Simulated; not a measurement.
According to plane-wave PAW PBEsol, CaTiO3 in the orthorhombic phase (Pnma; Ca on 4c, Ti on 4b, O on 4c, O on 8d) relaxes to a = 5.438 Å, b = 7.592 Å, c = 5.336 Å. Ti has 6 nearest neighbours from 1.95 Å (octahedral). Against the elements it lies at -3.21 eV/atom, with no fitted shifts.

It is gapped at this level: 2.43 eV (direct). The valence maximum lies at Γ and the conduction minimum at Γ. HSE06 on the same cell gives 3.94 eV. The hole mass is 0.38, 0.85, 2.2 mₑ (principal values).

An equation-of-state fit gives a bulk modulus of 186 GPa. The elastic constants imply a Debye temperature near 764 K. The phonon dispersion is stable (no imaginary branch). Without the LO–TO term the highest mode at Γ lies at 799 cm⁻¹.

The first step of the workflow began from a Materials Project structure, measured or hypothetical; the Crystallography Open Database files this formula in space group No. 62, but the cells were not matched. Whether it is the stable phase at ambient conditions was not checked. The PBEsol relaxation kept the symmetry of its start. No spin polarisation was allowed. The references are the lowest solids computed at this level, not always the standard phases (solids in place of the gases).

Potentials: the earlier of the program's two PAW sets. The files were generated under PBE; for other functionals the program regenerates the frozen cores, and for LDA and PBEsol the local potential too.
